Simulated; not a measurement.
Ag2S in space group Pc (No. 7; Ag on 2a, Ag on 2a, S on 2a) at seven volumes, DFT-LDA with PAW potentials, shape and atoms relaxed at each. One row is withheld.

| V (Å³/atom) | P (GPa) |
|---|---|
| 16.804 | 6.94 |
| 17.358 | 4.27 |
| 17.912 | 1.95 |
| 18.466 | 0.01 |
| 19.020 | -1.97 |
| 19.573 | -3.88 |
| 20.127 | ? |

Q: Fit the shown pressures and predict the withheld one.

A: P = (3/2)B₀(x^(7/2) − x^(5/2))[1 + (3/4)(B′ − 4)(x − 1)] with x = (V₀/V)^(2/3). Least squares on the six rows gives V₀ = 18.439 Å³/atom, B₀ = 67.9 GPa, B′ = 2.05. At V = 20.127, x = 0.9433 and P = -5.41 GPa. The run itself gave -5.57 GPa.

The rows don't follow one smoothly changing structure: between 18.466 and 19.020 Å³/atom the relaxed cell changes abruptly (b goes from 6.40 to 6.56 Å, then shrinks again on further expansion). The fit thus runs across two branches, and its B₀ and B′ are effective values, not those of either branch.

The workflow started from a Materials Project entry (that database holds measured and hypothetical structures alike); the Crystallography Open Database copy checked does not list it. COD files the formula under space group No. 4, 14, so this cell is another polymorph or a model. Whether it is the stable phase at ambient conditions was not checked. The LDA relaxation kept the symmetry of its start; of distortions, only those at the zone centre were tested, and one mode there is weakly imaginary (13i cm⁻¹ at 18.466 Å³/atom). No spin polarisation was allowed.

Potentials: the later of the program's two PAW sets.
